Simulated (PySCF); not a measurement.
# Data sheet of CH5N2S+ (SMILES NC([NH3+])=S)

**Molecular properties.** Highest occupied level: -13.22 eV (CAM-B3LYP/def2-TZVP, PySCF) [1]. Highest occupied level: -10.69 eV (PBE/def2-TZVP, PySCF) [1]. Highest occupied level: -14.25 eV (ωB97X/def2-TZVP, PySCF) [1]. Orbital gap: 7.87 eV (CAM-B3LYP/def2-TZVP, PySCF) [1]. Orbital gap: 3.31 eV (PBE/def2-TZVP, PySCF) [1]. Orbital gap: 9.94 eV (ωB97X/def2-TZVP, PySCF) [1].

[1] gas phase, geometry B3LYP-D3(BJ)/def2-SVP.

Levels differ between rows, so values are not all on one footing.
